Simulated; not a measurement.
## Mn3RhN: reading a single point

```
Rh Mn N
1.0
     3.93295    0.00000    0.00000
     0.00000    3.93295    0.00000
     0.00000    0.00000    3.93295
Rh Mn N
1 3 1
Direct
  0.00000 0.00000 0.00000
  0.00000 0.50000 0.50000
  0.50000 0.00000 0.50000
  0.50000 0.50000 0.00000
  0.50000 0.50000 0.50000
```

Method: PBE, spin-orbit coupling; PAW, plane waves to 420 eV, 6×6×6 Γ-centred mesh, gaussian occupations (width 0.0585 eV), atoms fixed.

Magnetic state (reached from a saved solution, and it need not be the lowest): Mn2 along (-0.76, -0.45, -0.46), Mn3 along (0.39, 0.84, -0.38), Mn4 along (0.38, -0.39, 0.84).

Question: Is there a gap?

Answer: It is a metal, with about 3.8 states/eV a cell as the mean within 0.25 eV of the Fermi level, mostly Mn d (61 %) and Rh d (25 %).

Question: Give the spin moments.

Answer: Mn2 3.01, Mn3 3.01, Mn4 3.01 μB of spin moment in Bader basins; net size 0.01 μB a cell.

Question: What does the stress say?

Answer: The pressure is -7.4 GPa (compression positive), so with the atoms held at these fractions the cell would first shrink.

Question: How is the charge shared?

Answer: Bader charges in e: Mn +0.81, Rh -0.89, N -1.54. In the mean Mn gives up most and N takes most.

Origin: a database entry at a rescaled volume. 

Run time, from a saved density: 110 s on 2 threads of AMD EPYC 9R45 96-Core Processor (Zen 5), with other jobs on the host, peak memory 1.3 GiB. The time holds forces, stress, Bader, DOS, bands, ELF.
